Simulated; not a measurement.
PdRhN$_{2}$ in space group R-3m (No. 166; Rh on 3b, Pd on 3a, N on 6c) under volume change, PBEsol in a plane-wave PAW code, shape and atoms relaxed at each volume.

```csv
V (Å³/atom),E − E(relaxed) (meV/atom),P (GPa)
10.313,…,…
10.653,28.6,14.22
10.993,6.8,6.59
11.333,0.0,-0.01
11.673,6.2,-5.71
12.013,23.6,-10.55
12.353,…,…
```

### Question
Fill in the missing entries.

### Answer

- 12.353, E − E(relaxed) (meV/atom): 50.4
- 12.353, P (GPa): -14.69
- 10.313, E − E(relaxed) (meV/atom): 68.0
- 10.313, P (GPa): 23.11

### Question
What does a third-order Birch–Murnaghan fit give for V₀, B₀ and B′?

### Answer
V₀ = 11.33 Å³/atom, B₀ = 203 GPa, B′ = 4.0.

The start of the workflow was typed in or built on a structure type; neither database checked (COD, Materials Project) lists it. Its standing as an ambient phase is unchecked. Symmetry was held in the PBEsol relaxation; whether a distortion lowers the energy is not shown. The workflow began spin-polarised and lost its moments. Its formation energy is positive at this level, so the cell may be metastable or incomplete.

Potentials: the earlier of the program's two PAW sets. The files were generated under PBE; for other functionals the program regenerates the frozen cores, and for LDA and PBEsol the local potential too.
